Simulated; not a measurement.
Input:

Input:
```yaml
crystal:
  lattice:
    - [-1.612505, 1.612505, 3.946675]
    - [1.612505, -1.612505, 3.946675]
    - [1.612505, 1.612505, -3.946675]
  atoms:
    - { symbol: W, position: [0.0, 0.0, 0.0] }
    - { symbol: Si, position: [0.3353, 0.3353, 0.0] }
    - { symbol: Si, position: [0.6647, 0.6647, 0.0] }
kpoints:
  mp_grid: { grid: [10, 10, 10] }
basis: { xc_grid: 2 }
hamiltonian:
  xc: pbesol
  pseudopotentials: { kind: paw }
scf:
  occupations: { method: gaussian, width: 0.05 }
relax:
  f_tol: 0.02
  max_steps: 150
  cell: {}
output: { eigenvalues: true }
```

Output (shortened):

```
Pseudopotential: W, paw, valence charge 14
Pseudopotential: Si, paw, valence charge 4
Functional definition: PBEsol
Crystal: 3 atoms, lattice volume = 41.048 Å³
Basis set: ecut = 420 eV, 793 PW (Γ), exchange–correlation on 64×64×64 points (8 copies of the dense FFT grid, shifted against one another)
Bands: 15, of which v1, the nominal top of the filled ones, is band 11 counted from 1 (10 counted from 0)
Symmetry: 16 space group operations
Space group: I4/mmm (ITA 139), of the structure as read, at distance tolerance 3.4e-5 Å
k-points: 102 of 1000
SCF iter   1: F=—  HF=-11500.877745 eV  |F-HF|=—  |Δ(HF+E_count)|=         —  Δρ=4.44e-3  dr2=8.34e-3  ethr=1.77e-3  ⟨swp⟩=5.4  Hψ=8936  notcnv=0
preconditioner: auto → Kerker (q_TF=auto, 2.459 Å⁻¹)
SCF iter   2: F=—  HF=-11500.876476 eV  |F-HF|=—  |Δ(HF+E_count)|=   1.27e-3  Δρ=2.19e-3  dr2=1.06e-3  ethr=3.79e-5  ⟨swp⟩=1.0  Hψ=2350  notcnv=0
SCF iter   3: F=—  HF=-11500.876428 eV  |F-HF|=—  |Δ(HF+E_count)|=   4.80e-5  Δρ=6.76e-4  dr2=9.48e-5  ethr=4.83e-6  ⟨swp⟩=2.0  Hψ=2067  notcnv=0
SCF iter   4: F=—  HF=-11500.876415 eV  |F-HF|=—  |Δ(HF+E_count)|=   1.25e-5  Δρ=5.82e-5  dr2=1.14e-6  ethr=4.31e-7  ⟨swp⟩=2.5  Hψ=2258  notcnv=0
iter 5 did not close the SCF: its close was put off for the readings that it lacked (scf_convergence_deferred on its scf_iter line)
SCF iter   5: F=-11500.876415 eV  HF=-11500.876415 eV  |F-HF|=9.62e-9  |Δ(HF+E_count)|=   2.10e-7  Δρ=8.71e-6  dr2=2.77e-8  ethr=5.19e-9  ⟨swp⟩=2.5  Hψ=2196  notcnv=0
SCF iter   6: F=-11500.876415 eV  HF=-11500.876415 eV  |F-HF|=1.00e-9  |Δ(HF+E_count)|=   5.54e-9  Δρ=1.64e-6  dr2=1.52e-9  ethr=1.26e-10  ⟨swp⟩=2.3  Hψ=5245  notcnv=0
SCF 1 converged in 6 iterations: F = -11500.876415 eV  dr2 = 1.52e-9
relax step   1: F+E_penalty+E_count = -11500.87641485 eV  Δ(F+E_penalty+E_count) = +0.000e0 eV  max|allowed force component| = 1.971e-2 eV/Å  Δτ_max = 0.0000 Å  P = -5.240 GPa  Ω = 41.048 Å³  (6 SCF iters, dr2 threshold 1.00e-7 eV, accepted)
Crystal: 3 atoms, lattice volume = 39.716 Å³
Basis set: ecut = 420 eV, 769 PW (Γ), exchange–correlation on 64×64×64 points (8 copies of the dense FFT grid, shifted against one another)
iter 1 solved again at ethr=4.09e-6 eV; its pass at ethr=3.10e-3 eV (dr2=8.99e-4 eV) is discarded
SCF iter   1: F=—  HF=-11500.891095 eV  |F-HF|=—  |Δ(HF+E_count)|=         —  Δρ=1.54e-3  dr2=9.53e-4  ethr=4.09e-6  ⟨swp⟩=1.5  Hψ=9591  notcnv=0
preconditioner: auto → Kerker (q_TF=auto, 2.472 Å⁻¹)
SCF iter   2: F=—  HF=-11500.890812 eV  |F-HF|=—  |Δ(HF+E_count)|=   2.83e-4  Δρ=9.01e-4  dr2=2.89e-4  ethr=4.09e-6  ⟨swp⟩=1.0  Hψ=1536  notcnv=0
SCF iter   3: F=—  HF=-11500.890690 eV  |F-HF|=—  |Δ(HF+E_count)|=   1.21e-4  Δρ=1.59e-4  dr2=8.04e-6  ethr=1.31e-6  ⟨swp⟩=2.6  Hψ=2226  notcnv=0
SCF iter   4: F=-11500.890688 eV  HF=-11500.890688 eV  |F-HF|=8.08e-8  |Δ(HF+E_count)|=   2.02e-6  Δρ=2.59e-5  dr2=2.04e-7  ethr=1.36e-9  ⟨swp⟩=4.0  Hψ=7399  notcnv=0
SCF 2 converged in 4 iterations: F = -11500.890688 eV  dr2 = 2.04e-7
relax step   2: F+E_penalty+E_count = -11500.89068804 eV  Δ(F+E_penalty+E_count) = -1.427e-2 eV  max|allowed force component| = 6.772e-2 eV/Å  Δτ_max = 0.0026 Å  P = +2.310 GPa  Ω = 39.716 Å³  energy of the carried Pulay correction = +3.847e-4 eV  (4 SCF …
Crystal: 3 atoms, lattice volume = 40.110 Å³
iter 1 solved again at ethr=6.46e-7 eV; its pass at ethr=3.10e-3 eV (dr2=1.42e-4 eV) is discarded
SCF iter   1: F=—  HF=-11500.893410 eV  |F-HF|=—  |Δ(HF+E_count)|=         —  Δρ=4.59e-4  dr2=1.30e-4  ethr=6.46e-7  ⟨swp⟩=2.0  Hψ=9366  notcnv=0
preconditioner: auto → Kerker (q_TF=auto, 2.468 Å⁻¹)
SCF iter   2: F=—  HF=-11500.893378 eV  |F-HF|=—  |Δ(HF+E_count)|=   3.20e-5  Δρ=2.38e-4  dr2=2.73e-5  ethr=5.89e-7  ⟨swp⟩=1.4  Hψ=1706  notcnv=0
SCF iter   3: F=—  HF=-11500.893368 eV  |F-HF|=—  |Δ(HF+E_count)|=   1.04e-5  Δρ=6.55e-5  dr2=2.02e-6  ethr=1.24e-7  ⟨swp⟩=2.1  Hψ=2116  notcnv=0
SCF iter   4: F=-11500.893367 eV  HF=-11500.893367 eV  |F-HF|=2.62e-8  |Δ(HF+E_count)|=   5.56e-7  Δρ=1.06e-5  dr2=4.37e-8  ethr=1.36e-9  ⟨swp⟩=6.0  Hψ=7091  notcnv=0
SCF 3 converged in 4 iterations: F = -11500.893367 eV  dr2 = 4.37e-8
relax step   3: F+E_penalty+E_count = -11500.89336737 eV  Δ(F+E_penalty+E_count) = -2.679e-3 eV  max|allowed force component| = 1.857e-2 eV/Å  Δτ_max = 0.0010 Å  P = -0.081 GPa  Ω = 40.110 Å³  energy of the carried Pulay correction = +2.689e-4 eV  (4 SCF …
Crystal: 3 atoms, lattice volume = 40.101 Å³
iter 1 solved again at ethr=1.48e-8 eV; its pass at ethr=3.10e-3 eV (dr2=3.25e-6 eV) is discarded
SCF iter   1: F=—  HF=-11500.893394 eV  |F-HF|=—  |Δ(HF+E_count)|=         —  Δρ=7.78e-5  dr2=3.20e-6  ethr=1.48e-8  ⟨swp⟩=2.0  Hψ=9131  notcnv=0
preconditioner: auto → Kerker (q_TF=auto, 2.469 Å⁻¹)
SCF iter   2: F=—  HF=-11500.893392 eV  |F-HF|=—  |Δ(HF+E_count)|=   2.04e-6  Δρ=4.29e-5  dr2=9.88e-7  ethr=1.46e-8  ⟨swp⟩=1.0  Hψ=1540  notcnv=0
SCF iter   3: F=—  HF=-11500.893391 eV  |F-HF|=—  |Δ(HF+E_count)|=   3.36e-7  Δρ=8.10e-6  dr2=6.05e-8  ethr=4.49e-9  ⟨swp⟩=2.4  Hψ=2154  notcnv=0
SCF iter   4: F=-11500.893391 eV  HF=-11500.893391 eV  |F-HF|=7.80e-10  |Δ(HF+E_count)|=   1.84e-8  Δρ=2.31e-6  dr2=1.60e-9  ethr=9.91e-11  ⟨swp⟩=4.6  Hψ=5026  notcnv=0
SCF 4 converged in 4 iterations: F = -11500.893391 eV  dr2 = 1.60e-9
relax step   4: F+E_penalty+E_count = -11500.89339146 eV  Δ(F+E_penalty+E_count) = -2.409e-5 eV  max|allowed force component| = 3.146e-3 eV/Å  Δτ_max = 0.0008 Å  P = -0.049 GPa  Ω = 40.101 Å³  energy of the carried Pulay correction = +2.719e-4 eV  (4 SCF …
Crystal: 3 atoms, lattice volume = 40.092 Å³
iter 1 solved again at ethr=2.56e-9 eV; its pass at ethr=3.10e-3 eV (dr2=5.63e-7 eV) is discarded
SCF iter   1: F=—  HF=-11500.893398 eV  |F-HF|=—  |Δ(HF+E_count)|=         —  Δρ=3.29e-5  dr2=7.40e-7  ethr=2.56e-9  ⟨swp⟩=2.0  Hψ=9131  notcnv=0
preconditioner: auto → Kerker (q_TF=auto, 2.469 Å⁻¹)
SCF iter   2: F=—  HF=-11500.893397 eV  |F-HF|=—  |Δ(HF+E_count)|=   1.54e-6  Δρ=1.90e-5  dr2=2.54e-7  ethr=2.56e-9  ⟨swp⟩=1.1  Hψ=1552  notcnv=0
SCF iter   3: F=-11500.893397 eV  HF=-11500.893397 eV  |F-HF|=5.51e-9  |Δ(HF+E_count)|=   9.90e-8  Δρ=2.87e-6  dr2=7.00e-9  ethr=1.09e-10  ⟨swp⟩=3.2  Hψ=6180  notcnv=0
SCF 5 converged in 3 iterations: F = -11500.893397 eV  dr2 = 7.00e-9
relax step   5: F+E_penalty+E_count = -11500.89339672 eV  Δ(F+E_penalty+E_count) = -5.263e-6 eV  max|allowed force component| = 2.125e-4 eV/Å  Δτ_max = 0.0002 Å  P = +0.002 GPa  Ω = 40.092 Å³  energy of the carried Pulay correction = +2.744e-4 eV  (3 SCF …
Crystal: 3 atoms, lattice volume = 40.092 Å³
iter 1 solved again at ethr=1.49e-8 eV; its pass at ethr=3.10e-3 eV (dr2=3.27e-6 eV) is discarded
SCF iter   1: F=—  HF=-11500.893143 eV  |F-HF|=—  |Δ(HF+E_count)|=         —  Δρ=3.76e-5  dr2=7.87e-8  ethr=1.49e-8  ⟨swp⟩=3.1  Hψ=13279  notcnv=0
preconditioner: auto → Kerker (q_TF=auto, 2.469 Å⁻¹)
SCF iter   2: F=—  HF=-11500.893142 eV  |F-HF|=—  |Δ(HF+E_count)|=   5.61e-7  Δρ=1.97e-5  dr2=2.18e-8  ethr=3.58e-10  ⟨swp⟩=1.6  Hψ=1868  notcnv=0
SCF iter   3: F=—  HF=-11500.893142 eV  |F-HF|=—  |Δ(HF+E_count)|=   4.95e-9  Δρ=7.44e-7  dr2=1.21e-10  ethr=9.89e-11  ⟨swp⟩=2.7  Hψ=2460  notcnv=0
SCF iter   4: F=-11500.893142 eV  HF=-11500.893142 eV  |F-HF|=5.46e-12  |Δ(HF+E_count)|=  1.82e-11  Δρ=1.39e-7  dr2=7.43e-12  ethr=1.00e-12  ⟨swp⟩=6.5  Hψ=7146  notcnv=0
SCF 6 converged in 4 iterations: F = -11500.893142 eV  dr2 = 7.43e-12
relax step   6: F+E_penalty+E_count = -11500.89314237 eV  Δ(F+E_penalty+E_count) = +2.544e-4 eV  max|allowed force component| = 2.323e-4 eV/Å  Δτ_max = 0.0000 Å  P = -0.005 GPa  Ω = 40.092 Å³  stress off target by 8.95e-3 GPa  SCF on the basis re-selected at …
basis re-selected at this cell: Δ(F+E_penalty+E_count) = +2.544e-4 eV, ΔP = -0.007 GPa vs the last step
the relaxation is at rest under the 16 symmetry operations that the run kept from its start: a minimum is not shown …
SCF converged after 4 iterations
Stability not checked: this state was not tested for a lower state beside it, because too few of the mixer's solves of this state at the end of the SCF gave a …
Free energy (F): -11500.893142 eV
Harris-Foulkes:  -11500.893142 eV  (|F-HF|=5.46e-12)
Internal energy: -11500.892373 eV  (E = F + TS)
E sigma→0 (E₀):  -11500.892758 eV
Entropy (-TS):   -0.000769 eV (-0.256 meV/atom)
Fermi energy:    16.793978 eV
--- Per-component energies (eV) ---
  E_band       = -78.994644
  E_kinetic    = 542.447743
  E_local      = -944.607311  (includes V_loc(G=0)·N_el)
  E_nonlocal   = 53.597120
  E_hartree    = 370.854038
  E_xc         = -379.875819
  E_vxc        = -339.286727  (∫ρ·V_xc dr)
  E_paw        = -9434.337163  (= ΣΔE_a)
  E_vpaw       = -132.853452  (= ΣTr[D̂ρ^β])
  E_aug_tail   = -0.000068  (compensation charges beyond the density's cutoff)
  E_ewald      = -1709.255827
  E_core_change = 0.284913  (= ΣΔE_core)
  E_smearing   = -0.000769  (= −TS)
  E_closure    = 0.000000  (closes the sum)
  Σ components = -11500.893142   (vs F -11500.893142, Δ=0.00e0)
  [band-id]    e_kinetic+e_local+e_nonlocal+2·e_hartree+e_vxc+e_vpaw+e_augmentation_tail = -78.994619   (vs E_band -78.994644, Δ=2.50e-5)
--- Forces (eV/Å), atoms counted from 1 ---
  atom   1  W      0.00000000     0.00000000     0.00000000
  atom   2  Si     0.00000000     0.00000000     0.00023232
  atom   3  Si     0.00000000     0.00000000    -0.00023232
  max |Σ_I F_I| component: 6.25e-17 eV/Å
--- Stress (GPa, compression-positive) ---
       -0.008952       0.000000       0.000000
        0.000000      -0.008952       0.000000
        0.000000       0.000000       0.001508
  P = ⅓ Tr σ = -0.0055 GPa (-0.055 kbar)
--- Band table (eV; the first three rows and the last of 102) ---
  k-point 0: bands = ["-56.9225", "-21.2351", "-21.1982", "-21.1982", "2.6630", "9.8855", "13.0802", "13.4047", "13.9408", "13.9408", "17.4267", "19.6211", "19.6820", "19.9218", "19.9218"]
  k-point 1: bands = ["-56.9210", "-21.2310", "-21.2194", "-21.2169", "2.9887", "10.1775", "12.2803", "13.1821", "13.4852", "14.7586", "16.0292", "19.2817", "20.1502", "20.1909", "20.5193"]
  k-point 2: bands = ["-56.9170", "-21.2724", "-21.2657", "-21.2203", "3.9174", "10.8102", "11.5291", "11.8436", "13.7546", "14.0400", "15.0695", "19.5688", "20.5567", "20.6427", "20.7218"]
  k-point 101: bands = ["-56.9224", "-21.2532", "-21.1995", "-21.1995", "4.9563", "5.7226", "12.8813", "14.1889", "15.9848", "15.9848", "16.2892", "16.2892", "17.6061", "21.3369", "21.7699"]
--- Relaxed structure (5 steps of the walk, 5 accepted, 1 SCFs on fresh bases) ---
  F+E_penalty+E_count = -11500.89314237 eV   max|allowed force component| = 2.323e-4 eV/Å   (the final SCF, on the basis selected at the relaxed cell)
  cell:  # Å, volume = 40.0918 Å³
    - [-1.6017480368092778, 1.6017480368092778, 3.9066769081046036]
    - [1.6017480368092778, -1.6017480368092778, 3.9066769081046036]
    - [1.6017480368092778, 1.6017480368092778, -3.9066769081046036]
  atoms:
    - { symbol: W, position: [0.0, 0.0, 0.0] }
    - { symbol: Si, position: [0.3347040927798909, 0.3347040927798909, 0.0] }
    - { symbol: Si, position: [0.6652959072201091, 0.6652959072201091, 0.0] }
```

Cost: around 13 core-seconds (rough) on shared cores.

Symmetry was held in the PBEsol relaxation. No spin polarisation was allowed. Scalar-relativistic: spin–orbit coupling is off unless named, which matters more the heavier the elements.

Potentials: the later of the program's two PAW sets.

The program is a plane-wave DFT code.
